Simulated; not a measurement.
Density of states of ThSi2

```cif
data_structure
_symmetry_space_group_name_H-M 'P 1'
_symmetry_Int_Tables_number 1
_cell_length_a 4.1025
_cell_length_b 4.1025
_cell_length_c 4.1969
_cell_angle_alpha 90.000
_cell_angle_beta 90.000
_cell_angle_gamma 120.000
_cell_volume 61.17
loop_
_atom_site_label
_atom_site_type_symbol
_atom_site_fract_x
_atom_site_fract_y
_atom_site_fract_z
_atom_site_occupancy
Th1 Th 0.00000 0.00000 0.00000 1
Si1 Si 0.66667 0.33333 0.50000 1
Si2 Si 0.33333 0.66667 0.50000 1
```

The runs use the primitive cell with vectors (4.102, 0.000, 0.000), (-2.051, 3.553, 0.000), (0.000, 0.000, 4.197) Å, to which the k mesh refers.

The conventional cell has a = 4.102 Å, b = 4.102 Å, c = 4.197 Å, α = 90.00°, β = 90.00°, γ = 120.00°. Around Th (atom 1) lie 12 Si at 3.16 Å. Around Si (atom 2) lie 3 Si at 2.37 Å.

The cell is the one relaxed in the Materials Project (mp-7497), not relaxed further here; entries there can be hypothetical.

Spin–orbit coupling is left out, though it moves levels of the heavy atoms by tenths of an eV or more.

These are results of DFT, LDA, all-electron LAPW, scalar-relativistic, not measurements.

Settings: a Γ-centred 9×9×8 k mesh, Fermi–Dirac smearing of 0.05 eV, basis error target 1 meV/atom, no spin polarisation.

States per eV and cell, averaged over 0.6 eV, from -5.8 to 0.0 eV, with energies (bin centres) from the Fermi level; empty bins are left out. The partial columns, the largest 4 alone, are projections on Löwdin-orthogonalised atomic shells (those that the program's projection atoms carry: the occupied ones and, for some elements, an empty d or f shell; other empty shells have no column), summed over atoms of an element. Weights on diffuse s and p shells depend on that basis and aren't pure angular character.

| E (eV) | total | Si 3p | Th 6d | Th 5f | Si 3s |
| --- | --- | --- | --- | --- | --- |
| -5.6 | 0.51 | 0.29 | 0.07 | 0.01 | 0.10 |
| -5.0 | 0.75 | 0.50 | 0.10 | 0.02 | 0.06 |
| -4.4 | 2.05 | 1.49 | 0.29 | 0.04 | 0.07 |
| -3.8 | 1.25 | 0.91 | 0.19 | 0.04 | 0.03 |
| -3.2 | 1.57 | 0.99 | 0.39 | 0.04 | 0.02 |
| -2.6 | 1.86 | 1.01 | 0.68 | 0.04 | 0.03 |
| -2.0 | 2.10 | 0.87 | 1.00 | 0.09 | 0.05 |
| -1.4 | 0.67 | 0.19 | 0.32 | 0.07 | 0.06 |
| -0.8 | 2.13 | 0.70 | 0.64 | 0.43 | 0.22 |
| -0.2 | 1.41 | 0.43 | 0.38 | 0.36 | 0.14 |

(1) Where is the centre of the filled Th 6d states between -14 eV and the top of the filled states?

Results:

(1) -3.32 eV from the Fermi level.

The run behind this (3 atoms in its input) took 32 s (wall time) on one thread (processor not recorded). The program was a development build.
